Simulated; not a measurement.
# Relaxation: CuRh2

The input file (plane waves):

```yaml
crystal:
  lattice:
    - [0.0, 3.386182, 3.386182]
    - [3.386182, 0.0, 3.386182]
    - [3.386182, 3.386182, 0.0]
  atoms:
    - { symbol: Rh, position: [0.625, 0.625, 0.625] }
    - { symbol: Rh, position: [0.125, 0.625, 0.625] }
    - { symbol: Rh, position: [0.625, 0.625, 0.125] }
    - { symbol: Rh, position: [0.625, 0.125, 0.625] }
    - { symbol: Cu, position: [0.0, 0.0, 0.0] }
    - { symbol: Cu, position: [0.25, 0.25, 0.25] }
  symmetry: { tolerance: 0.0003 }
kpoints:
  mp_grid: { grid: [1, 1, 1], shift: [0, 0, 0] }
magnetization:
  spin_polarized: false
scf:
  occupations: { method: gaussian, width: 0.0735 }
  max_iter: 100
hamiltonian:
  pseudopotentials: { kind: paw }
  xc: pbe
basis:
  ecutwfc: 420
output:
  forces: true
  stress: true
  eigenvalues: true
relax:
  max_steps: 40
  cell: {}
```

Launch command:

```bash
dft run input.yaml --threads 1 --pin off --max-ram 2560MiB --backend cpu --events-out ev --progress --plain --runs-dir out
```

Origin of the cell: a known structure type with other elements, at an estimated volume, so it need not be a known compound.

Output (shortened):

```
The last accepted step is kept in <dir> (removed where the run ends without a failure and the disk answers)
Pseudopotentials: kind: paw
Pseudopotential: Rh, paw, valence charge 17, recommended cutoff 420 eV (normal), Rh.paw
Pseudopotential: Cu, paw, valence charge 19, recommended cutoff 420 eV (normal), Cu.paw
Functional definition: PBE
  exchange = pbe_x(kappa = kappa, mu = beta*pi^2/3)
  correlation = pbe_c(beta = beta)
Crystal: 6 atoms, lattice volume = 77.653 Å³
Basis set: ecut = 420 eV, 1471 PW (Γ), exchange–correlation on 72×72×72 points (8 copies of the dense FFT grid, shifted against one another)
Bands: 64, of which v1, the nominal top of the filled ones, is band 53 counted from 1 (52 counted from 0)
Symmetry: 48 space group operations
Space group: Fd-3m (ITA 227), of the structure as read, at distance tolerance 1.3e-3 Å
[… 5 lines left out …]
Initial density: superposition of atomic densities (neutral atoms: chi_scale 0, normalization atom), corrected by the library's trained network
Functional: x = pbe(κ = 0.804, μ = 0.219515), c = pbe(β = 0.066725)
SCF iter   1: F=—  HF=-38849.024268 eV  Δρ=1.11e-1  dr2=3.18e0
SCF iter   2: F=—  HF=-38848.671954 eV  Δρ=6.41e-2  dr2=1.14e0  defer=4
SCF iter   3: F=—  HF=-38848.445032 eV  Δρ=1.88e-2  dr2=2.84e-1  defer=4
SCF iter   4: F=—  HF=-38848.404497 eV  Δρ=9.58e-3  dr2=6.40e-2  defer=4
[… 2 lines left out …]
SCF iter   7: F=—  HF=-38848.392979 eV  Δρ=2.03e-4  dr2=2.62e-5  defer=4
SCF iter   8: F=—  HF=-38848.392916 eV  Δρ=6.50e-5  dr2=1.66e-6  defer=4
SCF iter   9: F=—  HF=-38848.392916 eV  Δρ=2.43e-5  dr2=3.99e-7  defer=4
SCF iter  10: F=-38848.392916 eV  HF=-38848.392916 eV  Δρ=3.59e-6  dr2=5.38e-9
relax step   1: F+E_penalty+E_count = -38848.392916 eV  Δ(F+E_penalty+E_count) = +0.000e0 eV  max|allowed force component| = 0.0 eV/Å  Δτ_max = 0.0000 Å  P = +63.509 GPa  Ω = 77.653 Å³  (10 S […]
relax step   2: F+E_penalty+E_count = -38851.370690 eV  Δ(F+E_penalty+E_count) = -2.978e0 eV  max|allowed force component| = 0.0 eV/Å  Δτ_max = 0.0000 Å  P = +21.668 GPa  Ω = 89.573 Å³  energ […]
relax step   3: F+E_penalty+E_count = -38851.999368 eV  Δ(F+E_penalty+E_count) = -6.287e-1 eV  max|allowed force component| = 0.0 eV/Å  Δτ_max = 0.0000 Å  P = +5.827 GPa  Ω = 97.287 Å³  energ […]
[… 3 lines left out …]
relax step   7: F+E_penalty+E_count = -38852.140148 eV  Δ(F+E_penalty+E_count) = -4.982e-3 eV  max|allowed force component| = 0.0 eV/Å  Δτ_max = 0.0000 Å  P = +0.277 GPa  Ω = 102.077 Å³  ener […]
relax step   8: F+E_penalty+E_count = -38852.140197 eV  Δ(F+E_penalty+E_count) = -4.920e-5 eV  max|allowed force component| = 0.0 eV/Å  Δτ_max = 0.0000 Å  P = +0.021 GPa  Ω = 102.306 Å³  ener […]
relax step   9: F+E_penalty+E_count = -38852.140195 eV  Δ(F+E_penalty+E_count) = +2.163e-6 eV  max|allowed force component| = 0.0 eV/Å  Δτ_max = 0.0000 Å  P = +0.019 GPa  Ω = 102.306 Å³  stress off target by 1.86e-2 GPa […]
SCF 9 converged in 6 iterations: F = -38852.140195 eV  dr2 = 1.15e-12
basis re-selected at this cell: Δ(F+E_penalty+E_count) = +2.163e-6 eV, ΔP = -0.002 GPa vs the last step (what re-selecting the basis moved, of the pressure what is left beyond the Pulay corre […]
SCF converged after 6 iterations
Free energy (F): -38852.140195 eV
Harris-Foulkes:  -38852.140195 eV  (|F-HF|=0.00e0)
Internal energy: -38852.125320 eV  (E = F + TS)
E sigma→0 (E₀):  -38852.132757 eV
Entropy (-TS):   -0.014875 eV (-2.479 meV/atom)
[… 20 lines left out …]
  atom   4  Rh    -0.000000     0.000000    -0.000000
  atom   5  Cu     0.000000    -0.000000     0.000000
  atom   6  Cu    -0.000000    -0.000000    -0.000000
  max |Σ_I F_I| component: 0.0 eV/Å
--- Stress (GPa, compression-positive) ---
        0.018608      -0.000000      -0.000000
       -0.000000       0.018608      -0.000000
       -0.000000      -0.000000       0.018608
  P = ⅓ Tr σ = 0.0186 GPa (0.186 kbar)
--- Relaxed structure (7 steps of the walk, 7 accepted, 2 SCFs on fresh bases) ---
  F+E_penalty+E_count = -38852.140195 eV   max|allowed force component| = 0.0 eV/Å   (the final SCF, on the basis selected at the relaxed cell)
```

Task: What is wrong with this input?

Result: It holds one k-point for a small cell: `kpoints.mp_grid.grid` typed as [1, 1, 1]. The run converged. Its numbers aren't properties of the system.

It ran for 6.3 s on 1 thread of Arm Neoverse V2, with other jobs on the host, peak memory 0.31 GiB, from the program's own first density.
